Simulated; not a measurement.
ZnGeP2:
Space group I-42d (No. 122); a = 5.4741 Å, b = 5.4741 Å, c = 10.7424 Å, α = 90.00°, β = 90.00°, γ = 90.00°

```
atom  site  symmetry       x       y       z
----  ----  --------  ------  ------  ------
Ge      4b      -4..  0.0000  0.0000  0.5000
Zn      4a      -4..  0.0000  0.0000  0.0000
P       8d       .2.  0.2574  0.2500  0.1250
```
(The calculation used a cell of 8 atoms; values per cell refer to that cell.)

Relaxed at zero pressure with the unnamed program at the HSE06 level (PAW).

Problem. The volume is raised by 3 % and shape and atoms relax at that volume. What pressure results, and how do the axes share the change?

Solution. -2.3 GPa; a 1.0 %, b 1.0 %, c 1.0 %; the energy rises by 4 meV/atom.

Problem. The gap sampled on the k-mesh is 1.95 eV before. And after?

Solution. 1.99 eV.

Problem. Give the new structure.

Solution. 
Space group I-42d (No. 122); a = b = 5.5293 Å, c = 10.8447 Å, α = β = γ = 90.00°

```
atom  site  symmetry       x       y       z
----  ----  --------  ------  ------  ------
Ge      4b      -4..  0.0000  0.0000  0.5000
Zn      4a      -4..  0.0000  0.0000  0.0000
P       8d       .2.  0.2585  0.2500  0.1250
```

The phase is kept; no other phase was compared at this pressure.

The HSE06 relaxation kept the symmetry of its start. Scalar-relativistic: spin–orbit coupling is off unless named, which matters more the heavier the elements.

Potentials: the later of the program's two PAW sets.
